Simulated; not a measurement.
A starting guess for MgS:

```
CELL_PARAMETERS angstrom
      6.67060     0.00000     0.00000
      0.00000     6.67060     0.00000
      0.00000     0.00000     3.88660
ATOMIC_POSITIONS crystal
  Mg 0.32642 0.67358 0.00000
  Mg 0.67358 0.32642 0.00000
  Mg 0.82642 0.82642 0.50000
  Mg 0.17358 0.17358 0.50000
  S  0.31136 0.31136 0.00000
  S  0.68864 0.68864 0.00000
  S  0.18864 0.81136 0.50000
  S  0.81136 0.18864 0.50000
```

What pressure and largest force component does DFT-PBE with PAW potentials find here?

7.3 GPa and 0.15 eV/Å.

Cell and atoms are relaxed under the start's symmetry. What changes?

The volume grows by 11.6 % and the energy changes by -55 meV/atom; space group P4_2/mnm. Structure at the end of this first relaxation, on a coarse k-mesh:
```
CELL_PARAMETERS angstrom
      6.88151     0.00000     0.00000
      0.00000     6.88151     0.00000
      0.00000     0.00000     4.07563
ATOMIC_POSITIONS crystal
  Mg 0.32682 0.67318 0.00000
  Mg 0.67318 0.32682 0.00000
  Mg 0.82682 0.82682 0.50000
  Mg 0.17318 0.17318 0.50000
  S  0.31238 0.31238 0.00000
  S  0.68762 0.68762 0.00000
  S  0.18762 0.81238 0.50000
  S  0.81238 0.18762 0.50000
```

The start of the workflow was typed in or built on a structure type; neither database checked (COD, Materials Project) lists it. COD files the formula under space group No. 225. Whether it is the stable phase at ambient conditions was not checked. The PBE relaxation kept the symmetry of its start; its stability against distortions is not shown here.

Potentials: the earlier of the program's two PAW sets.
